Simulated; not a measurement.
A distorted cell of ZnO (space group P4_2/mnm):

```
CELL_PARAMETERS angstrom
      5.40305     0.00000     0.00000
      0.00000     5.40305     0.00000
      0.00000     0.00000     3.17396
ATOMIC_POSITIONS crystal
  Zn 0.18235 0.18235 0.50000
  Zn 0.81765 0.81765 0.50000
  Zn 0.31765 0.68235 0.00000
  Zn 0.68235 0.31765 0.00000
  O  0.81799 0.18201 0.50000
  O  0.18201 0.81799 0.50000
  O  0.31799 0.31799 0.00000
  O  0.68201 0.68201 0.00000
```

All values below come from PBEsol (plane waves to 420 eV, PAW, scalar-relativistic). k mesh 6×6×10 (Γ-centred), Fermi-Dirac smearing 0.05 eV. The energy includes the smearing's −TS. Stress and pressure are positive under compression. This structure of ZnO comes from the Materials Project and wasn't matched to a measured cell, so whether it has been observed is unchecked; the measured ambient cells at hand have space group No. 186. ZnO was relaxed with its symmetry unable to fall.

Question: Give the stress tensor in GPa and the pressure.

Answer: 
```
    9.0      0.0      0.0
    0.0      9.0      0.0
    0.0      0.0     11.3
```
The pressure, a third of the trace, is 9.8 GPa.

Question: It is the relaxed cell scaled evenly to V/V₀ = 0.940, atoms relaxed where free. What is its energy relative to the relaxed cell?

Answer: 21.3 meV/atom.

(Under strain, the slope of the energy per volume gives the stress and its curvature an elastic modulus.)
